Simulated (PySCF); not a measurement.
**Data sheet of C4H7NSi (SMILES CC1=CN=C[SiH2]1)**

**Molecular properties.** Dipole moment: 1.84 D (PBE/def2-TZVP, PySCF) [1]. Dipole moment: 1.89 D (PBE0/def2-TZVP, PySCF) [1]. Highest occupied level: -5.70 eV (PBE/def2-TZVP, PySCF) [1]. Highest occupied level: -7.01 eV (PBE0/def2-TZVP, PySCF) [1]. Mean static polarisability: 81.1 bohr³ (PBE/def2-TZVP, PySCF) [1]. Mean static polarisability: 78.0 bohr³ (PBE0/def2-TZVP, PySCF) [1]. Orbital gap: 2.87 eV (PBE/def2-TZVP, PySCF) [1]. Orbital gap: 5.12 eV (PBE0/def2-TZVP, PySCF) [1].

[1] gas phase, geometry B3LYP-D3(BJ)/def2-SVP.

Read each number with its level of theory.
